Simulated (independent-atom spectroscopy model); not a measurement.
## Ba₂SiO₄: photoelectron survey

Material: Ba₂SiO₄, density 5.378 g/cm³ (from a DFT-relaxed cell). Peak areas are calculated for a homogeneous solid (computed cross sections, dipole angular factors, TPP-2M paths, tabulated binding energies of the elements, no chemical shifts). The TPP-2M gap parameter is set to 0, which shortens the paths if the solid is an insulator. Listed are full shells bound by more than 14 eV, with kinetic energy above 150 eV and area above 1 % of the strongest (a doublet is listed only if both partners pass the cuts on binding and kinetic energy, and then whole if its stronger partner passes 1 %); Auger lines and the 2s levels of N, O and F are left out, and shallow levels are bands in real solids.

Conditions: photon energy 1486.7 eV, 54.7° between source and analyser.

```tsv
binding energy (eV)	assignment	relative intensity
14.8	Ba 5p3/2	2.7
17.0	Ba 5p1/2	1.4
30.3	Ba 5s	1.4
89.9	Ba 4d5/2	22.8
92.6	Ba 4d3/2	15.8
99.2	Si 2p3/2	1.8
99.8	Si 2p1/2	0.90
149.7	Si 2s	3.1
178.6	Ba 4p3/2	17.1
192.0	Ba 4p1/2	8.3
253.5	Ba 4s	6.8
532.0	O 1s	28.7
780.5	Ba 3d5/2	100.0
795.7	Ba 3d3/2	68.1
1063.0	Ba 3p3/2	32.9
1137.0	Ba 3p1/2	13.3
1293.0	Ba 3s	6.7
```

Task: How do the shares of the listed intensity compare with the atomic fractions?

Result: Ba: 89.6 % of the intensity, 28.6 % of the atoms; O: 8.7 % of the intensity, 57.1 % of the atoms; Si: 1.7 % of the intensity, 14.3 % of the atoms. Subshell cross sections and mean free paths differ from peak to peak.
